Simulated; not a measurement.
# How far is this K3Na3Rh4 from the hull?

All numbers below come from DFT PBE, scalar-relativistic, plane waves, PAW. Settings: cutoff 420 eV, Γ-centred meshes spaced at most about 0.3 Å⁻¹, and about 0.25 Å⁻¹ or finer for metals (2π included), Gaussian smearing. Spin is collinear in cells that carry moments; the others ran without spin or lost their moments.

Energies over the elements count from the elements' standard structures at the same level, with no fitted energy shifts.

These are static total energies at zero pressure. The magnetic state reached may not be the lowest.

The competitors are the elements and 2 reference phases of this chemical system (from databases or known types: K3Na, KNa2), relaxed at the same level; some compounds that the Crystallography Open Database lists (K3Rh) aren't among them, so the margin is a lower bound.

The candidate was reached from: random cell.

```xyz
10
Lattice="5.6648 0.0000 0.0000 -2.8324 4.9059 0.0000 0.0000 0.0000 12.6967" Properties=species:S:1:pos:R:3 pbc="T T T"
K     0.0000    0.0000    0.0000
K     0.0000    0.0000    3.2047
K     0.0000    0.0000    9.4920
Na    2.8324    0.0000    6.3484
Na   -1.4162    2.4529    6.3484
Na    1.4162    2.4529    6.3484
Rh    0.0000    0.0000    6.3484
Rh    2.8324    0.0000    0.0000
Rh   -1.4162    2.4529    0.0000
Rh    1.4162    2.4529    0.0000
```

Q: Into what would it decompose?

A: Its formation energy is 0.889 eV/atom. The lowest competing mixture at this composition is this:

```csv
phase,space group,source,share of atoms,ΔE_f (eV/atom)
K,-,element,0.1500,-0.0013
Rh,-,element,0.4000,-0.0007
KNa2,P6_3/mmc (No. 194),Materials Project,0.4500,-0.008
```

The lowest database cells of K (-0.0013) and Rh (-0.0007) lie slightly below the reference, hence the non-zero entries.

The mixture lies at -0.004 eV/atom, and the candidate lies at least 0.89 eV/atom above it. The candidate matches no cell in the subsets of the Crystallography Open Database and the Materials Project at hand. A phase this far over the hull is unlikely to be made. It carries parallel moments up to 1.1 μB.
